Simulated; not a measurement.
A run. Input:

Input:
```yaml
crystal:
  lattice:
    - [-1.8992483145, 1.8992483145, 4.8515989356]
    - [1.8992483145, -1.8992483145, 4.8515989356]
    - [1.8992483145, 1.8992483145, -4.8515989356]
  atoms:
    - { symbol: Ti, position: [0.0, 0.0, 0.0] }
    - { symbol: Ti, position: [0.75, 0.25, 0.5] }
    - { symbol: O, position: [0.9564083513, 0.4564083513, 0.5] }
    - { symbol: O, position: [0.2064083513, 0.2064083513, 0.0] }
    - { symbol: O, position: [0.7935916487, 0.7935916487, 0.0] }
    - { symbol: O, position: [0.5435916487, 0.0435916487, 0.5] }
kpoints:
  mp_grid: { grid: [10, 10, 10] }
basis: { xc_grid: 2 }
hamiltonian:
  xc: pbe
  pseudopotentials: { paw: { folder: ./paw }, kind: paw }
scf:
  occupations: { method: gaussian, width: 0.01 }
relax:
  f_tol: 0.01
  max_steps: 60
  cell: { stress_tol: 0.03 }
output: { eigenvalues: true }
```

Output (shortened):

```
basis.fft_grid_basis auto: the FFT boxes are laid along the combinations [[1, 0, 1], [0, 1, 1], [0, 0, 1]] of the cell's own vectors, 3.798, 3.798 and 5.545 Å …
Pseudopotential: Ti, paw, valence charge 12
Pseudopotential: O, paw, valence charge 6
Functional definition: PBE
Crystal: 6 atoms, lattice volume = 70.002 Å³
Basis set: ecut = 420 eV, 1365 PW (Γ), FFT grids on a1+a3, a2+a3, a3, exchange–correlation on 54×54×80 points (8 copies of the dense FFT grid, shifted against one another)
Bands: 30, of which v1, the nominal top of the filled ones, is band 24 counted from 1 (23 counted from 0)
Symmetry: 16 space group operations
Space group: I41/amd (ITA 141), of the structure as read, at distance tolerance 4.1e-5 Å
k-points: 102 of 1000
SCF iter   1: F=—  HF=-7277.891106 eV  |F-HF|=—  |Δ(HF+E_count)|=         —  Δρ=6.07e-2  dr2=2.80e0  ethr=3.10e-3  ⟨swp⟩=5.4  Hψ=10908  notcnv=0
preconditioner: auto → Resta (q_TF=auto, 2.562 Å⁻¹)
SCF iter   2: F=—  HF=-7277.586696 eV  |F-HF|=—  |Δ(HF+E_count)|=   3.04e-1  Δρ=3.21e-2  dr2=8.22e-1  ethr=3.10e-3  ⟨swp⟩=2.8  Hψ=5695  notcnv=0  defer=174
SCF iter   3: F=—  HF=-7277.501026 eV  |F-HF|=—  |Δ(HF+E_count)|=   8.57e-2  Δρ=8.12e-3  dr2=7.68e-2  ethr=1.71e-3  ⟨swp⟩=2.2  Hψ=4423  notcnv=0  defer=174
SCF iter   4: F=—  HF=-7277.509513 eV  |F-HF|=—  |Δ(HF+E_count)|=   8.49e-3  Δρ=2.45e-3  dr2=5.66e-3  ethr=1.60e-4  ⟨swp⟩=2.0  Hψ=4729  notcnv=0  defer=174
SCF iter   5: F=—  HF=-7277.515420 eV  |F-HF|=—  |Δ(HF+E_count)|=   5.91e-3  Δρ=4.16e-4  dr2=1.12e-4  ethr=1.18e-5  ⟨swp⟩=2.0  Hψ=4665  notcnv=0  defer=174
SCF iter   6: F=—  HF=-7277.515717 eV  |F-HF|=—  |Δ(HF+E_count)|=   2.96e-4  Δρ=1.09e-4  dr2=6.65e-6  ethr=2.34e-7  ⟨swp⟩=2.0  Hψ=5026  notcnv=0  defer=174
SCF iter   7: F=—  HF=-7277.515564 eV  |F-HF|=—  |Δ(HF+E_count)|=   1.53e-4  Δρ=2.52e-5  dr2=4.00e-7  ethr=1.39e-8  ⟨swp⟩=2.1  Hψ=4978  notcnv=0  defer=174
SCF iter   8: F=-7277.515565 eV  HF=-7277.515565 eV  |F-HF|=5.13e-8  |Δ(HF+E_count)|=   1.04e-6  Δρ=5.82e-6  dr2=2.53e-8  ethr=2.08e-10  ⟨swp⟩=9.5  Hψ=13088  notcnv=0
SCF 1 converged in 8 iterations: F = -7277.515565 eV  dr2 = 2.53e-8
relax step   1: F+E_penalty+E_count = -7277.51556498 eV  Δ(F+E_penalty+E_count) = +0.000e0 eV  max|allowed force component| = 7.719e-5 eV/Å  Δτ_max = 0.0000 Å  P = +0.003 GPa  Ω = 70.002 Å³  (8 SCF iters, dr2 threshold 1.00e-7 eV, accepted)
Crystal: 6 atoms, lattice volume = 70.002 Å³
iter 1 solved again at ethr=7.12e-8 eV; its pass at ethr=3.10e-3 eV (dr2=3.42e-5 eV) is discarded
SCF iter   1: F=—  HF=-7277.515738 eV  |F-HF|=—  |Δ(HF+E_count)|=         —  Δρ=7.58e-6  dr2=3.00e-8  ethr=7.12e-8  ⟨swp⟩=3.9  Hψ=19994  notcnv=0
preconditioner: auto → Resta (q_TF=auto, 2.562 Å⁻¹)
SCF iter   2: F=—  HF=-7277.515565 eV  |F-HF|=—  |Δ(HF+E_count)|=   1.73e-4  Δρ=5.91e-6  dr2=2.48e-8  ethr=6.24e-11  ⟨swp⟩=3.0  Hψ=6437  notcnv=0
SCF iter   3: F=—  HF=-7277.515565 eV  |F-HF|=—  |Δ(HF+E_count)|=   1.58e-8  Δρ=3.98e-6  dr2=9.74e-9  ethr=5.18e-11  ⟨swp⟩=2.0  Hψ=4184  notcnv=0
SCF iter   4: F=—  HF=-7277.515565 eV  |F-HF|=—  |Δ(HF+E_count)|=   1.28e-8  Δρ=1.22e-6  dr2=1.08e-9  ethr=2.03e-11  ⟨swp⟩=2.0  Hψ=4288  notcnv=0
SCF iter   5: F=—  HF=-7277.515565 eV  |F-HF|=—  |Δ(HF+E_count)|=   2.07e-9  Δρ=1.04e-6  dr2=4.05e-10  ethr=2.25e-12  ⟨swp⟩=2.0  Hψ=4538  notcnv=0
SCF iter   6: F=—  HF=-7277.515565 eV  |F-HF|=—  |Δ(HF+E_count)|=  1.39e-10  Δρ=3.49e-7  dr2=4.42e-11  ethr=1.00e-12  ⟨swp⟩=2.1  Hψ=3438  notcnv=0
SCF iter   7: F=-7277.515565 eV  HF=-7277.515565 eV  |F-HF|=9.09e-13  |Δ(HF+E_count)|=  1.73e-11  Δρ=8.11e-8  dr2=1.47e-12  ethr=1.00e-12  ⟨swp⟩=5.1  Hψ=12269  notcnv=0
SCF 2 converged in 7 iterations: F = -7277.515565 eV  dr2 = 1.47e-12
relax step   2: F+E_penalty+E_count = -7277.51556499 eV  Δ(F+E_penalty+E_count) = -8.678e-9 eV  max|allowed force component| = 9.772e-5 eV/Å  Δτ_max = 0.0000 Å  P = +0.003 GPa  Ω = 70.002 Å³  stress off target by 9.53e-3 GPa  SCF on the basis re-selected at …
basis re-selected at this cell: Δ(F+E_penalty+E_count) = -8.678e-9 eV, ΔP = +0.000 GPa vs the last step
the relaxation is at rest under the 16 symmetry operations that the run kept from its start: a minimum is not shown …
SCF converged after 7 iterations
Free energy (F): -7277.515565 eV
Harris-Foulkes:  -7277.515565 eV  (|F-HF|=9.09e-13)
Internal energy: -7277.515565 eV  (E = F + TS)
E sigma→0 (E₀):  -7277.515565 eV
Fermi energy:    7.961647 eV
--- Per-component energies (eV) ---
  E_band       = -474.680747
  E_kinetic    = 1230.414640
  E_local      = -3725.098041  (includes V_loc(G=0)·N_el)
  E_nonlocal   = 322.668666
  E_hartree    = 1433.767128
  E_xc         = -520.005645
  E_vxc        = -658.009488  (∫ρ·V_xc dr)
  E_paw        = -2729.679975  (= ΣΔE_a)
  E_vpaw       = -512.193749  (= ΣTr[D̂ρ^β])
  E_aug_tail   = 0.002954  (compensation charges beyond the density's cutoff)
  E_ewald      = -3289.585291
  E_smearing   =  0.000000  (= −TS)
  E_closure    = 0.000000  (closes the sum)
  Σ components = -7277.515565   (vs F -7277.515565, Δ=0.00e0)
  [band-id]    e_kinetic+e_local+e_nonlocal+2·e_hartree+e_vxc+e_vpaw+e_augmentation_tail = -474.680764   (vs E_band -474.680747, Δ=-1.70e-5)
--- Forces (eV/Å), atoms counted from 1 ---
  atom   1  Ti     0.00000000     0.00000000     0.00000000
  atom   2  Ti     0.00000000     0.00000000     0.00000000
  atom   3  O      0.00000000     0.00000000     0.00009772
  atom   4  O      0.00000000     0.00000000     0.00009772
  atom   5  O      0.00000000     0.00000000    -0.00009772
  atom   6  O      0.00000000     0.00000000    -0.00009772
  max |Σ_I F_I| component: 3.58e-18 eV/Å
--- Stress (GPa, compression-positive) ---
       -0.000608       0.000000       0.000000
        0.000000      -0.000608       0.000000
        0.000000       0.000000       0.009527
  P = ⅓ Tr σ = 0.0028 GPa (0.028 kbar)
--- Band table (eV; the first three rows and the last of 102) ---
  k-point 0: bands = ["-49.4946", "-49.4424", "-25.9422", "-25.7263", "-25.7263", "-25.6643", "-25.6643", "-25.5868", "-10.6440", "-9.6312", "-9.5619", "-9.1768", "3.0178", "3.1214", "3.1214", "3.5240", "4.9122", "4.9122", "4.9387", "6.1096", "6.1096", …
  k-point 1: bands = ["-49.4930", "-49.4434", "-25.9410", "-25.7427", "-25.7320", "-25.6735", "-25.6646", "-25.5839", "-10.5523", "-9.5767", "-9.5231", "-9.1529", "2.9227", "3.0061", "3.0116", "3.5388", "4.7191", "5.0010", "5.0488", "5.8918", "5.9108", …
  k-point 2: bands = ["-49.4884", "-49.4463", "-25.9377", "-25.7822", "-25.7462", "-25.6977", "-25.6634", "-25.5818", "-10.2992", "-9.4396", "-9.4164", "-9.0924", "2.5556", "2.7730", "2.9662", "3.6356", "4.3156", "4.8011", "5.0095", "5.2730", "5.3370", …
  k-point 101: bands = ["-49.4686", "-49.4686", "-25.7673", "-25.7673", "-25.7467", "-25.7467", "-25.6436", "-25.6436", "-10.1042", "-10.1042", "-9.4251", "-9.4251", "3.1990", "3.1990", "3.2695", "3.2695", "4.9346", "4.9346", "5.5741", "5.5741", "5.6691", …
--- Relaxed structure (1 steps of the walk, 1 accepted, 1 SCFs on fresh bases) ---
  F+E_penalty+E_count = -7277.51556499 eV   max|allowed force component| = 9.772e-5 eV/Å   (the final SCF, on the basis selected at the relaxed cell)
  cell:  # Å, volume = 70.0017 Å³
    - [-1.8992483145, 1.8992483145, 4.8515989356]
    - [1.8992483145, -1.8992483145, 4.8515989356]
    - [1.8992483145, 1.8992483145, -4.8515989356]
  atoms:
    - { symbol: Ti, position: [0.0, 0.0, 0.0] }
    - { symbol: Ti, position: [0.75, 0.2500000000000001, 0.5] }
    - { symbol: O, position: [0.9564083513000001, 0.4564083513000002, 0.5] }
    - { symbol: O, position: [0.20640835130000004, 0.20640835130000004, 0.0] }
    - { symbol: O, position: [0.7935916487000001, 0.7935916487000001, 0.0] }
    - { symbol: O, position: [0.5435916486999999, 0.043591648699999985, 0.5] }
```

Cost: roughly 40 core-seconds on shared cores.

Space group I4_1/amd (anatase). The cell was relaxed with PBE under the symmetry of its start. No spin polarisation was allowed.

Potentials: the earlier of the program's two PAW sets.

The program is a plane-wave DFT code.
